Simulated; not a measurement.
CeP2Ru2:
```xyz
5
Lattice="-2.0294 2.0294 4.9024 2.0294 -2.0294 4.9024 2.0294 2.0294 -4.9024" Properties=species:S:1:pos:R:3 pbc="T T T"
Ce     0.0000     0.0000     0.0000
P      0.0000     0.0000     3.6405
P      0.0000     0.0000     6.1642
Ru     0.0000     2.0294     2.4512
Ru     2.0294     0.0000     2.4512
```
The run started spin-polarised and ended ferromagnetic, with the moment mainly on Ce and small opposite moments on Ru.

Relaxed with r²SCAN. Special points in fractions of this cell's reciprocal vectors: Γ (0.000, 0.000, 0.000); X (0.000, 0.000, 0.500); P (0.250, 0.250, 0.250); N (0.000, 0.500, 0.000); M (0.500, 0.500, -0.500); S (0.293, 0.707, -0.293); S0 (-0.293, 0.293, 0.293); R (-0.086, 0.086, 0.500); G (0.500, 0.500, -0.086).

Question: List the band energies nearest the Fermi level at these points for the unnamed program at the r²SCAN level (PAW).

Answer: In eV from the Fermi level; about four levels below and three above (degenerate sets whole), none deeper than 8.9 eV; points with the same levels are listed once.

| k | below | above |
|---|---|---|
| Γ ↑ | -1.20 -0.67 -0.26 -0.26 | 0.36 0.66 0.94 |
| X ↑ | -1.97 -1.49 -1.48 -1.24 | 0.09 0.15 0.22 |
| P ↑ | -1.60 -1.60 -1.51 -1.45 | 0.15 0.17 0.17 |
| N ↑ | -2.26 -1.60 -0.23 -0.16 | 0.25 0.27 0.73 |
| M ↑ | -0.66 -0.49 -0.49 -0.24 | 0.24 0.24 0.76 |
| S ↑ | -2.33 -2.32 -0.52 -0.51 | 0.03 0.35 0.57 |
| R ↑ | -2.27 -1.50 -1.18 -1.00 | 0.12 0.24 0.26 |
| Γ ↓ | -1.24 -1.24 -1.11 -0.66 | 0.39 0.39 1.01 |
| X ↓ | -1.91 -1.54 -1.50 -1.21 | 0.26 0.77 0.96 |
| P ↓ | -1.56 -1.56 -1.53 -1.51 | 0.29 0.92 0.92 |
| N ↓ | -2.70 -2.25 -1.58 -0.21 | 0.62 0.97 1.00 |
| M ↓ | -0.84 -0.61 -0.44 -0.44 | 1.03 1.09 1.09 |
| S ↓ | -2.38 -2.34 -0.17 -0.01 | 0.08 0.99 1.01 |
| R ↓ | -2.27 -1.56 -1.15 -0.90 | 0.31 0.81 0.96 |

Space group I4/mmm. The first step of the workflow began from a Materials Project structure, measured or hypothetical; the Crystallography Open Database copy checked does not list it. Whether it is the stable phase at ambient conditions was not checked. The r²SCAN relaxation kept the symmetry of its start; whether a distortion lowers the energy is not shown. The final state is ferromagnetic, the only order run, not a proven ground state. The 4f shell is in the valence, and the state reached may lie above the lowest one. Other orbital occupations within this spin state were not tried. No Hubbard U is applied. Spin–orbit coupling is left out wherever it is not named.

Potentials: the later of the program's two PAW sets.
